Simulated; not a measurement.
Crystals of one space group, with the same sites and like axis ratios (I4_1md), relaxed and computed with plane-wave PAW PBE.

| crystal | a (Å) | V (Å³/atom) | spin order and moments (μB) | ΔH_f (eV/atom) |
|---|---|---|---|---|
| MnGe | 3.403 | 14.54 | antiferromagnetic; net 0.00 per atom; largest site about 2.7 | 0.03 |
| CoGe | 3.308 | 13.11 | moments vanished | -0.04 |
| SiRh | 3.387 | 13.97 | not spin-polarised | -0.65 |
| GeRh | (withheld) | (withheld) | not spin-polarised | (withheld) |

**Question.** What belongs in the gaps?

**Answer.** 
- GeRh, a (Å): 3.484
- GeRh, V (Å³/atom): 15.32
- GeRh, ΔH_f (eV/atom): -0.42

Spin orders computed, not proven ground states: MnGe, I4_1md (Mn on 4a, Ge on 4a) antiferromagnetic. Constructed cells (a structure type filled with these elements, in neither database checked): MnGe, I4_1md (Mn on 4a, Ge on 4a); CoGe, I4_1md (Co on 4a, Ge on 4a); SiRh, I4_1md (Rh on 4a, Si on 4a); GeRh, I4_1md (Rh on 4a, Ge on 4a). Began spin-polarised and lost the moments: CoGe, I4_1md (Co on 4a, Ge on 4a). All cells were relaxed under the symmetry of their starts (and spin orders); stability against distortions was not tested throughout. Rows with no word on spin ran without spin polarisation. Scalar-relativistic: spin–orbit coupling is off unless named, which matters more the heavier the elements.

Potentials: the later of the program's two PAW sets.

Formation energies count from the lowest solids of the elements computed at the same level, not from gases.
